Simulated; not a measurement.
# RuRh: distorted cells

The calculation used DFT PBEsol, scalar-relativistic, plane waves, PAW.

Plane waves to 420 eV, a k mesh through Γ of 18×18×10 on the computed 2-atom cell and Gaussian smearing (0.10 eV); no spin polarisation.

Reference cell:

```
Ru Rh
1.0
     2.70942    0.00000    0.00000
    -1.35471    2.34642    0.00000
     0.00000    0.00000    4.29837
Ru Rh
1 1
Direct
  0.00000 0.00000 0.50000
  0.66667 0.33333 0.00000
```

Each variant moves atoms of this cell by the vectors given, if any (Å), and then applies a symmetric strain (tensor components, Cartesian axes). The reference cell isn't relaxed at this level. Energies are per atom at zero smearing, counted from the lowest variant. Pressure is positive in compression.

1. strain (xx yy zz yz xz xy, %) 0.54 0.54 -5.46 0.00 0.00 0.00
2. strain (xx yy zz yz xz xy, %) 0.85 0.85 -8.15 0.00 0.00 0.00; moves: Ru1 (0.000, 0.000, -0.150); Rh2 (0.000, 0.000, 0.150)
3. strain (xx yy zz yz xz xy, %) -1.33 -1.33 -7.33 0.00 0.00 0.00

(1) Order the variants by energy, lowest first.

(2) Order them by pressure, highest first.

Results:

(1) 1 (0.0 meV/atom), 3 (107.6 meV/atom), 2 (570.2 meV/atom).

(2) 2 (43.36 GPa), 3 (36.22 GPa), 1 (11.52 GPa).

Run times: 3 timed runs behind this (PBEsol single point; inputs of 2 atoms) took 7.5 to 21 s of wall time each, on one thread (processor not recorded). Launch command: `dft run input.yaml --threads 1 --pin off --max-ram 1331MiB --backend cpu --events-out ev --progress --plain --runs-dir out`. The program was a development build.
